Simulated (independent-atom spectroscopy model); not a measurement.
Peak areas are calculated for a homogeneous solid (computed cross sections, dipole angular factors, TPP-2M paths, tabulated binding energies of the elements, no chemical shifts). The TPP-2M gap parameter is set to 0, which shortens the paths if the solid is an insulator. At this photon energy non-dipole terms are ignored and TPP-2M is extrapolated. Listed are full shells bound by more than 14 eV, with kinetic energy above 150 eV and area above 1 % of the strongest (a doublet is listed only if both partners pass the cuts on binding and kinetic energy, and then whole if its stronger partner passes 1 %); Auger lines and the 2s levels of N, O and F are left out, and shallow levels are bands in real solids. Conditions: photon energy 5414.7 eV, 54.7° between source and analyser; density 12.84 g/cm³.

Q: Every element of the compound shows at least one peak. Which elements are present, and in what ratio?

```tsv
binding energy (eV)	relative intensity
64.5	5.0
83.1	2.8
99.9	5.0
104.0	4.1
127.0	2.6
358.8	26.6
378.2	19.8
498.0	2.4
576.6	26.0
680.2	13.5
802.2	10.6
2295.0	100.0
2385.0	72.3
2847.0	65.4
3279.0	27.6
3562.0	17.0
4492.0	9.6
```

In this model the signal per atom, relative to the largest, is 1.00 for the peak at 2295.0, 0.289 for the peak at 4492.0.

A: ScHg₃. Assignments: 64.5 Hg 5p3/2, 83.1 Hg 5p1/2, 99.9 Hg 4f7/2, 104.0 Hg 4f5/2, 127.0 Hg 5s, 358.8 Hg 4d5/2, 378.2 Hg 4d3/2, 498.0 Sc 2s, 576.6 Hg 4p3/2, 680.2 Hg 4p1/2, 802.2 Hg 4s, 2295.0 Hg 3d5/2, 2385.0 Hg 3d3/2, 2847.0 Hg 3p3/2, 3279.0 Hg 3p1/2, 3562.0 Hg 3s, 4492.0 Sc 1s. Intensity over signal per atom gives Hg 100.0/1.00 ≈ 100, Sc 9.6/0.289 ≈ 33, in the ratio 3 : 1.
